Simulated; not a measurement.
Starting cell, hypothetical Ga (space group Fmmm):

```
CELL_PARAMETERS angstrom
      0.00000     2.53017     5.12954
      1.37132     0.00000     5.12954
      1.37132     2.53017     0.00000
ATOMIC_POSITIONS crystal
  Ga 0.87095 0.87095 0.12905
  Ga 0.12905 0.12905 0.87095
```

In this cell atom 1 (Ga, nearest neighbour Ga at 2.648 Å; its periodic images, 2.7 Å or more away, move with it) is moved by s along Cartesian [111], unit vector (0.577, 0.577, 0.577); all other atoms and the cell stay fixed.

Calculation: r2SCAN+rVV10 (plane waves to 500 eV, PAW, scalar-relativistic). k mesh 16×16×16 (Γ-centred), Fermi-Dirac smearing 0.05 eV. E stands for the smeared free energy. With partly filled bands, energies and forces of such displacements shift with the k mesh and the smearing. Ga was placed on the black-P prototype; in this space group it isn't among the measured cells at hand, so it is a hypothetical phase, unless it forms under other conditions. Ga was relaxed with its symmetry unable to fall. The relaxation of Ga began in Cmce and ended in this group. ΔE is measured from the undisplaced structure. On this mesh a force of 0.013 eV/Å remains on the atom at s = 0, which nearly vanishes at 20×20×20, so the small slope of the curve there is an artefact of the mesh.

```json
[
 {"s (Å)": "-0.260", "ΔE (meV/cell)": "59.53"},
 {"s (Å)": "-0.208", "ΔE (meV/cell)": "38.29"},
 {"s (Å)": "-0.156", "ΔE (meV/cell)": "21.90"},
 {"s (Å)": "-0.104", "ΔE (meV/cell)": "withheld"},
 {"s (Å)": "-0.052", "ΔE (meV/cell)": "2.73"},
 {"s (Å)": "0.000", "ΔE (meV/cell)": "0.00"},
 {"s (Å)": "0.052", "ΔE (meV/cell)": "1.94"},
 {"s (Å)": "0.104", "ΔE (meV/cell)": "8.49"},
 {"s (Å)": "0.156", "ΔE (meV/cell)": "19.55"},
 {"s (Å)": "0.208", "ΔE (meV/cell)": "35.02"},
 {"s (Å)": "0.260", "ΔE (meV/cell)": "54.82"}
]
```

Q: Fit a polynomial form (powers 2, 3, 4) to the given rows and predict ΔE at s = -0.104.

A: Least squares on the 10 given rows: ΔE = (847.5)·s² + (-150.6)·s³ + (-21.58)·s⁴, in meV/cell with s in Å; root-mean-square residual 0.403 meV/cell. At -0.104 the fit gives 9.33 meV/cell; the calculation gives 10.08 meV/cell, so the interpolation is off by -0.75 (-7.4 %). Most of this miss comes from the slope that the mesh leaves at s = 0, since the form has no linear term. The cubic term mostly stands in for that slope and is no measure of the crystal's anharmonicity. The quadratic term alone would give 9.17 meV/cell.

(A displaced cell: forces are minus the slopes of the energy, force constants its curvatures, and phonons follow from these.)
